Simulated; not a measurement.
This run works on a generated trial structure, not on a known crystal.

Input and command of a plane-wave DFT calculation:

```yaml
crystal:
  lattice:
    - [4.17511705, 0.0, 0.0]
    - [0.0, 4.17511705, 0.0]
    - [0.0, 0.0, 9.4686257]
  atoms:
    - { symbol: Cs, position: [0.0, 0.5, 0.74266702] }
    - { symbol: Cs, position: [0.5, 0.0, 0.25733298] }
    - { symbol: V, position: [0.5, 0.5, 0.5], spin: 2.0 }
    - { symbol: V, position: [0.0, 0.0, 0.5], spin: 2.0 }
    - { symbol: "N", position: [0.5, 0.5, 0.0] }
    - { symbol: "N", position: [0.0, 0.0, 0.0] }
    - { symbol: "N", position: [0.0, 0.5, 0.370929] }
    - { symbol: "N", position: [0.5, 0.0, 0.629071] }
basis:
  ecutwfc: 420
kpoints:
  mp_grid: { grid: [3, 3, 2] }
hamiltonian:
  xc: pbe
scf:
  occupations: { method: gaussian, width: 0.15 }
  lower_state_search: "off"
output:
  forces: true
  stress: true
  eigenvalues: true
  populations: true
magnetization:
  spin_polarized: true
relax:
  adjacent_minimum: "off"
  f_tol: 0.08
  max_steps: 16
  cell: { stress_tol: 0.8 }
```

```bash
dft run input.yaml --threads 1 --pin off --max-ram 2560MiB --backend cpu --events-out ev --progress --plain --runs-dir out
```

Processor: Intel(R) Xeon(R) Platinum 8488C (Sapphire Rapids), 1 thread, on a host shared with other jobs.

**Question.** Estimate time, memory and problem size.

**Answer.** About 110 s, peak memory 0.52 GiB. It solves 42 bands at 6 k points (after reduction by symmetry) with about 3239 plane waves (on the last cell), in 195 SCF iterations over 12 ionic steps.
